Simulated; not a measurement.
Data:

LuPd3:
```xyz
4
Lattice="4.0890 0.0000 0.0000 0.0000 4.0890 0.0000 0.0000 0.0000 4.0890" Properties=species:S:1:pos:R:3 pbc="T T T"
Lu     0.0000     0.0000     0.0000
Pd     0.0000     2.0445     2.0445
Pd     2.0445     0.0000     2.0445
Pd     2.0445     2.0445     0.0000
```

This is the PBE-relaxed structure.

### Question
All from PBE (plane waves, PAW), unless another level is named. Estimate the formation energy from the elements (no fitted shifts).

### Answer
-0.88 eV/atom.

### Question
Predict the density of states at the Fermi level.

### Answer
0.62 states/eV per atom (mean over ±0.08 eV).

Space group Pm-3m (Cu3Au type). The workflow started from an entry of the Crystallography Open Database (COD). Its standing as an ambient phase is unchecked. Symmetry was held in the PBE relaxation; its stability against distortions is not shown here. No spin polarisation was allowed. The references are the lowest solids computed at this level, not always the standard phases. Spin–orbit coupling is left out wherever it is not named.

Potentials: the later of the program's two PAW sets.
